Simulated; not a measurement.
Sb2Te3 (R-3m), relaxed with PBE (plane waves, PAW): a = b = 4.3376 Å, c = 31.3999 Å, α = β = 90.00°, γ = 120.00°.

```
Property        Result
--------------  ------
gap (eV)          0.19
ΔH_f (eV/atom)   -0.13
```

The same phase is relaxed and computed with r²SCAN in the same code. What are the cell and these values now?

a = b = 4.307 Å, c = 31.837 Å, α = β = 90.00°, γ = 120.00°.

- gap (eV): 0.47
- ΔH_f (eV/atom): -0.13

Weakly bound layers, chains or molecules computed without a dispersion correction, so cells and soft constants are ill determined: Sb2Te3, R-3m (Sb on 6c, Te on 6c, Te on 3a) with PBE; Sb2Te3, R-3m (Sb on 6c, Te on 6c, Te on 3a) with r²SCAN. All cells were relaxed under the symmetry of their starts (and spin orders); stability against distortions was not tested throughout. Spin–orbit coupling is left out wherever it is not named.

Potentials: the earlier of the program's two PAW sets.

The program is a plane-wave DFT code.

Formation energies count from the lowest solids of the elements computed at the same level, not from gases.
